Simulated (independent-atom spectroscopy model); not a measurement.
YbH₃: electron backscattering and penetration

Material: YbH₃, density 8.27 g/cm³ (from a DFT-relaxed cell). Monte Carlo simulation with 6000 electron tracks, free-atom Dirac elastic cross sections and the Joy-Luo stopping power; no straggling, secondaries or channelling.

Beam tilt 0° from the normal.

```csv
beam (keV),backscatter coefficient,mean exit energy / beam energy,depth holding 99 % of tracks (nm),median deposition depth (nm),radius holding 90 % of exits (nm)
2,0.41,0.73,47,12,19
3,0.41,0.73,75,21,32
50,0.46,0.77,5000,1400,2600
```

Run: 1.4 s of CPU time on 1 thread of Intel(R) Xeon(R) Processor @ 2.60GHz (shared host), peak memory 0.87 GiB.
